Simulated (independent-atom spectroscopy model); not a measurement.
# Mg₅Rh₂: microprobe k-ratios

Material: Mg₅Rh₂, density 4.309 g/cm³ (from a DFT-relaxed cell). k-ratios are calculated against notional pure-element standards by Monte Carlo with 8000 tracks; absorption is included, secondary fluorescence is not, and H to Be give no line.

Beam 25 keV at normal incidence, take-off angle 52.5°.

```tsv
line	mass share (%)	k-ratio	k / mass fraction	escaping fraction	mean depth (nm)
Mg Kα	37.1	0.196	0.53	0.35	990
Rh Lα	62.9	0.551	0.88	0.72	930
```

Run: 1.1 s of CPU time on 1 thread of Intel(R) Xeon(R) Processor @ 2.60GHz (shared host), peak memory 0.87 GiB. The time includes the standards where they had not yet been cached.
